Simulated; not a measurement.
A starting guess for BPO$_{4}$:

```
CELL_PARAMETERS angstrom
     -2.16600     2.16600     3.32000
      2.16600    -2.16600     3.32000
      2.16600     2.16600    -3.32000
ATOMIC_POSITIONS crystal
  P  0.00000 0.00000 0.00000
  B  0.75000 0.25000 0.50000
  O  0.39100 0.26900 0.39800
  O  0.73100 0.12900 0.12200
  O  0.87100 0.99300 0.60200
  O  0.00700 0.60900 0.87800
```

Q: What pressure and largest force component does r²SCAN (plane waves, PAW) find here?

A: 1.9 GPa and 1.16 eV/Å.

Q: Cell and atoms are relaxed under the start's symmetry. What changes?

A: The volume grows by 1.2 % and the energy changes by -13 meV/atom; space group I-4. Structure at the end of this first relaxation, on an 8×8×8 k-mesh:
```
CELL_PARAMETERS angstrom
     -2.17624     2.17624     3.32993
      2.17624    -2.17624     3.32993
      2.17624     2.17624    -3.32993
ATOMIC_POSITIONS crystal
  P  0.00000 0.00000 0.00000
  B  0.75000 0.25000 0.50000
  O  0.38548 0.26545 0.39715
  O  0.73455 0.13171 0.12003
  O  0.86829 0.98833 0.60285
  O  0.01167 0.61452 0.87997
```

The workflow started from an entry of the Crystallography Open Database (COD), which files this formula under 2 space groups. Whether it is the stable phase at ambient conditions was not checked. The cell was relaxed with r²SCAN under the symmetry of its start; its stability against distortions is not shown here.

Potentials: the later of the program's two PAW sets.
